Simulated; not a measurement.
NbN:
```
NbN
1.0
    2.93400     0.00000     0.00000
   -1.46700     2.54092     0.00000
    0.00000     0.00000     2.85957
Nb N
1 1
Direct
  0.00000   0.00000   0.00000
  0.66667   0.33333   0.50000
```

Relaxed with HSE06. Special points in fractions of this cell's reciprocal vectors: Γ (0.000, 0.000, 0.000); M (0.500, 0.000, 0.000); K (0.333, 0.333, 0.000); A (0.000, 0.000, 0.500); L (0.500, 0.000, 0.500); H (0.333, 0.333, 0.500).

Task: List the band energies nearest the Fermi level at these points for HSE06 (plane waves, PAW).

Result: In eV from the Fermi level; about four levels below and three above (degenerate sets whole), none deeper than 8.9 eV; … stands for higher levels left out; points with the same levels are listed once.

```json
[
 {"k": "Γ", "below": "-5.16 -5.16 -4.64 -3.09", "above": "4.01 4.03 4.03"},
 {"k": "M", "below": "-8.54 -5.69 -3.91 -3.48", "above": "3.13 4.16 5.02"},
 {"k": "K", "below": "-7.68 -6.13 -5.68 -0.13", "above": "1.34 1.53 2.70"},
 {"k": "A", "below": "-4.24 -4.24 -0.18 -0.18", "above": "2.55 …"},
 {"k": "L", "below": "-7.84 -6.63 -6.34 -0.25", "above": "4.78 5.00 5.69"},
 {"k": "H", "below": "-7.07 -4.06 -0.65", "above": "4.70 4.87 6.85"}
]
```

Space group P-6m2. The cell is a constructed one: a structure type filled with these elements; the Crystallography Open Database files this formula in space group No. 187, but the cells were not matched. The better-known rocksalt form (space group No. 225) is a high-temperature phase, kept at ambient conditions by quenching or in thin films. Symmetry was held in the HSE06 relaxation; whether a distortion lowers the energy is not shown. No spin polarisation was allowed. The hybrid run found no gap, on a 9×9×8 k-mesh. Spin–orbit coupling is left out wherever it is not named.

Potentials: the later of the program's two PAW sets.
